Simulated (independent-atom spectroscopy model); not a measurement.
# X-ray reflectivity of ZrN / CaF₂ / CuO / InP

Calculated: specular X-ray reflectivity by Parratt recursion with Névot-Croce roughness and Henke factors; no beam divergence or background; θ is the grazing angle of incidence, not 2θ. Photon energy 6930.3 eV; layers from the top.

```
layer  density (g/cm³)  thickness (nm)  roughness of its top (nm)
  ZrN             7.03            6.58                       0.77
 CaF₂             2.97            12.9                       0.43
  CuO             5.42            54.5                       0.67
  InP             4.81       substrate                       0.61
```

(θ (°), log₁₀ R): (0.070, -0.01), (0.090, -0.01), (0.110, -0.02), (0.130, -0.02), (0.150, -0.02), (0.170, -0.03), (0.190, -0.03), (0.210, -0.04), (0.230, -0.04), (0.250, -0.05), (0.270, -0.06), (0.290, -0.07), (0.310, -0.10), (0.330, -0.22), (0.350, -0.99), (0.370, -0.15), (0.390, -0.24), (0.410, -0.36), (0.430, -0.41), (0.450, -0.62), (0.470, -0.70), (0.490, -0.92), (0.510, -0.98), (0.530, -1.03), (0.550, -1.11), (0.570, -1.05), (0.590, -1.13), (0.610, -1.20), (0.630, -1.22), (0.650, -1.39), (0.670, -1.56), (0.690, -1.65), (0.710, -1.93), (0.730, -2.27), (0.750, -2.37), (0.770, -2.73), (0.790, -2.89), (0.810, -2.67), (0.830, -2.85), (0.850, -2.92), (0.870, -2.82), (0.890, -3.11), (0.910, -3.66), (0.930, -3.63), (0.950, -4.29), (0.970, -3.57), (0.990, -3.12), (1.010, -3.08), (1.030, -2.92), (1.050, -2.72)

The reflectivity stays below one half from 0.41° on. Away from its ends the grid shows 6 minima deeper than 0.02 in log₁₀ R, and log₁₀ R is -2.7 at 1.05°. Above the critical angle this step would barely resolve the fastest fringes.
